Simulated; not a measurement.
MnPd:
```yaml
crystal:
  lattice:
    - [3.88745, 0.00000, 0.00000]
    - [0.00000, 3.88745, 0.00000]
    - [0.00000, 0.00000, 3.66418]
  atoms:
    - { symbol: Mn, position: [0.00000, 0.00000, 0.00000], spin: 3.8 }
    - { symbol: Mn, position: [0.50000, 0.50000, 0.00000], spin: -3.8 }
    - { symbol: Pd, position: [0.50000, 0.00000, 0.50000] }
    - { symbol: Pd, position: [0.00000, 0.50000, 0.50000] }
```

Relaxed with plane-wave PAW PBEsol. Indices refer to the conventional cell of P4/mmm, a = 2.7488 Å, b = 2.7488 Å, c = 3.6642 Å, α = 90.00°, β = 90.00°, γ = 90.00°.

Task: Simulate the powder diffraction pattern (neutron, λ = 1.5401 Å; lines above 1 %) up to 2θ = 90°.

Result: Simulated powder pattern, neutron, λ = 1.5401 Å (kinematic, ideal powder, no thermal factors, coherent scattering alone; the 30 strongest lines at most, above 1 %, up to 2θ = 90°):

```csv
2θ (°),d (Å),I/Imax (%),hkl
24.26,3.664,87,(001)
32.54,2.749,100,(100)
41.00,2.199,6.7,(101)
46.68,1.944,2.7,(110)
49.71,1.832,1.2,(002)
53.29,1.717,84,(111)
60.68,1.525,68,(102)
68.15,1.374,1.5,(200)
70.56,1.333,2.8,(112)
73.51,1.287,53,(201)
77.57,1.229,49,(210)
78.17,1.221,12,(003)
82.71,1.165,4.7,(211)
87.24,1.116,2.2,(103)
88.92,1.099,2.2,(202)
```

Its axis ratio c/a = 1.33 departs by over 6 % from that of the usual cell of this phase: another minimum, or an error of the functional. The PBEsol relaxation kept the symmetry of its start, as lowered by the spin order; its stability against distortions is not shown here. Magnetic state: antiferromagnetic, chosen from 5 collinear starts compared on coarse meshes (ties went to the first, and starts can fall back to one state), not a proven ground state. Point labels and valley counts follow the cell and symmetry of the run, lower than the named group. Axis ratios of metals converge slowly with the k-mesh, so a and c are less sure than the volume.

Potentials: the later of the program's two PAW sets.
